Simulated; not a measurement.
Relaxation of a generated trial cell of Cs in the AFLOW prototype A_hR1_166_a (A10, as in Hg); 1 atom in the cell, which starts as R-3m, hexagonal axes (No. 166), hR1; a = b = 5.838 Å, c = 11.252 Å, α = β = 90.00°, γ = 120.00°. These are PBE (plane waves to 420 eV, PAW, scalar-relativistic) values and carry that method's errors. Γ-centred k-mesh 7×7×7 on the run's cell (coarser than for final values), Fermi–Dirac smearing 0.05 eV. This is the first round of the run.

The optimiser's lines from the output (shortened; P is positive under compression):

```
relax step   1: F+E_penalty+E_count = -5670.87708255 eV  Δ(F+E_penalty+E_count) = +0.000e0 eV  max|allowed force component| = 0.000e0 eV/Å  Δτ_max = 0.0000 Å  P = +0.181 GPa  Ω = 110.723 Å³  (7 SCF iters, dr2 threshold 1.00e-7 eV, accepted)
relax step   2: F+E_penalty+E_count = -5670.88016503 eV  Δ(F+E_penalty+E_count) = -3.082e-3 eV  max|allowed force component| = 0.000e0 eV/Å  Δτ_max = 0.0000 Å  P = +0.161 GPa  Ω = 111.428 Å³  (4 SCF iters, dr2 threshold 1.00e-7 eV, accepted)
relax step   3: F+E_penalty+E_count = -5670.89486874 eV  Δ(F+E_penalty+E_count) = -1.470e-2 eV  max|allowed force component| = 0.000e0 eV/Å  Δτ_max = 0.0000 Å  P = +0.066 GPa  Ω = 115.046 Å³  (5 SCF iters, dr2 threshold 1.00e-7 eV, accepted)
relax step   4: F+E_penalty+E_count = -5670.90611820 eV  Δ(F+E_penalty+E_count) = -1.125e-2 eV  max|allowed force component| = 0.000e0 eV/Å  Δτ_max = 0.0000 Å  P = -0.003 GPa  Ω = 117.851 Å³  (5 SCF iters, dr2 threshold 1.00e-7 eV, accepted)
relax step   5: F+E_penalty+E_count = -5670.91376169 eV  Δ(F+E_penalty+E_count) = -7.643e-3 eV  max|allowed force component| = 0.000e0 eV/Å  Δτ_max = 0.0000 Å  P = -0.047 GPa  Ω = 119.630 Å³  (4 SCF iters, dr2 threshold 1.00e-7 eV, accepted)
relax step   6: F+E_penalty+E_count = -5670.91610331 eV  Δ(F+E_penalty+E_count) = -2.342e-3 eV  max|allowed force component| = 0.000e0 eV/Å  Δτ_max = 0.0000 Å  P = -0.070 GPa  Ω = 120.335 Å³  (4 SCF iters, dr2 threshold 3.08e-8 eV, accepted)
relax step   7: F+E_penalty+E_count = -5670.91640752 eV  Δ(F+E_penalty+E_count) = -3.042e-4 eV  max|allowed force component| = 0.000e0 eV/Å  Δτ_max = 0.0000 Å  P = -0.058 GPa  Ω = 119.645 Å³  (3 SCF iters, dr2 threshold 1.81e-8 eV, accepted)
relax step   8: F+E_penalty+E_count = -5670.91706653 eV  Δ(F+E_penalty+E_count) = -6.590e-4 eV  max|allowed force component| = 0.000e0 eV/Å  Δτ_max = 0.0000 Å  P = +0.006 GPa  Ω = 115.782 Å³  (4 SCF iters, dr2 threshold 9.29e-9 eV, accepted)
relax step   9: F+E_penalty+E_count = -5670.91707409 eV  Δ(F+E_penalty+E_count) = -7.557e-6 eV  max|allowed force component| = 0.000e0 eV/Å  Δτ_max = 0.0000 Å  P = -0.000 GPa  Ω = 116.138 Å³  (5 SCF iters, accepted)
relax step  10: F+E_penalty+E_count = -5670.91757040 eV  Δ(F+E_penalty+E_count) = -4.963e-4 eV  max|allowed force component| = 0.000e0 eV/Å  Δτ_max = 0.0000 Å  P = +0.008 GPa  Ω = 116.138 Å³  stress off target by 2.19e-2 GPa  SCF on the basis re-selected at this cell (its energy is not comparable with the rows above)  (6 SCF iters)
relax step  11: F+E_penalty+E_count = -5670.91760847 eV  Δ(F+E_penalty+E_count) = -3.807e-5 eV  max|allowed force component| = 0.000e0 eV/Å  Δτ_max = 0.0000 Å  P = +0.001 GPa  Ω = 116.531 Å³  (4 SCF iters, dr2 threshold 1.20e-9 eV, accepted)
relax step  12: F+E_penalty+E_count = -5670.91760879 eV  Δ(F+E_penalty+E_count) = -3.218e-7 eV  max|allowed force component| = 0.000e0 eV/Å  Δτ_max = 0.0000 Å  P = +0.001 GPa  Ω = 116.531 Å³  stress off target by 4.14e-3 GPa  SCF on the basis re-selected at this cell (its energy is not comparable with the rows above)  (4 SCF iters)
```

From the first to the last row the energy changes by -0.04 eV/atom and the volume by +5.2 %. The last row is marked as not comparable with the walk above it, whose basis was carried along; it does compare with step 1, since both stand on a basis selected at the nominal cutoff for their own cell.

Later rounds, restarted from the end of this one on a renewed k-mesh, logged 2 more steps and released under 0.01 eV/atom more. The final structure after all rounds: Fm-3m (No. 225), cF4, fcc (Cu type); a = b = c = 7.7535 Å, α = β = γ = 90.00°. Between re-selections the logged energies stand on a plane-wave basis carried along with the cell. No spin polarisation in the result.

The run could not lose the symmetry of its start.

The relaxed structure has the type that Cs is known to take under pressure; here it was relaxed at zero pressure, from a generated start.
